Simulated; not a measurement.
RuF₂:
```xyz
3
Lattice="3.0569 0.0000 0.0000 -1.5284 2.6473 0.0000 0.0000 0.0000 32.0000" Properties=species:S:1:pos:R:3 pbc="T T F"
F      0.0000     1.7649    14.6370
Ru     0.0000     0.0000    16.0000
F      0.0000     1.7649    17.3630
```
The run is spin-polarised; directions of the spins, atom by atom: 0 ↑ 0.
The layer is periodic in x and y and isolated along z.

Relaxed with r²SCAN+D4.

Problem. All from plane-wave PAW r²SCAN+D4, unless another level is named. Give the hole effective mass, in the valley at Γ.

Solution. 1.6 mₑ.

Problem. Next, the electron affinity (Kohn–Sham)?

Solution. 6.34 eV.

Space group P-6m2 (1H MX2-type). The layer was typed in or built on a layer type; whether it exists free-standing was not checked. The cell was relaxed with r²SCAN+D4 under the symmetry of its start; whether a distortion lowers the energy is not shown. Magnetic state: ferromagnetic, chosen from 2 collinear starts compared on coarse meshes (ties went to the first, and starts can fall back to one state), not a proven ground state. Other orbital occupations within this spin state were not tried. No Hubbard U is applied. Scalar-relativistic: spin–orbit coupling is off unless named, which matters more the heavier the elements.

Potentials: the later of the program's two PAW sets.

Edges and masses are those of Kohn–Sham bands, whose gap is no quasiparticle gap.
